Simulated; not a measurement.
ZrO2 in space group Pbca (No. 61; Zr on 8c, O on 8c, O on 8c) at seven volumes, r²SCAN (plane waves, PAW), shape and atoms relaxed at each. One row is withheld.

| V (Å³/atom) | P (GPa) | gap on the k-mesh (eV) |
|---|---|---|
| 10.280 | 23.39 | 4.59 |
| 10.619 | 14.97 | 4.55 |
| 10.958 | 7.13 | 4.43 |
| 11.297 | 0.01 | 4.30 |
| 11.636 | -6.27 | 4.16 |
| 11.974 | ? | ? |
| 12.313 | -16.15 | 3.97 |

Problem. Fit the shown pressures and predict the withheld one.

Solution. Third-order Birch–Murnaghan: P = (3/2)B₀(x^(7/2) − x^(5/2))[1 + (3/4)(B′ − 4)(x − 1)] with x = (V₀/V)^(2/3). Least squares on the six rows gives V₀ = 11.302 Å³/atom, B₀ = 216.2 GPa, B′ = 2.98. At V = 11.974, x = 0.9622 and P = -11.45 GPa. The run itself gave -11.69 GPa.

Problem. Do the same for the gap.

Solution. A parabola in y = ln(V/V₀) gives E_g = 4.30 + (-3.7)y + (-4)y² eV; at y = 0.0578 that is 4.08 eV. The run gave 4.05 eV.

The first step of the workflow began from a Materials Project structure, measured or hypothetical; the Crystallography Open Database copy checked does not list it. It is not the phase usual at ambient conditions (space group No. 14). Symmetry was held in the r²SCAN relaxation; whether a distortion lowers the energy is not shown. The run is not spin-polarised. Scalar-relativistic: spin–orbit coupling is off unless named, which matters more the heavier the elements.

Potentials: the earlier of the program's two PAW sets. The files were generated under PBE; for other functionals the program regenerates the frozen cores, and for LDA and PBEsol the local potential too.
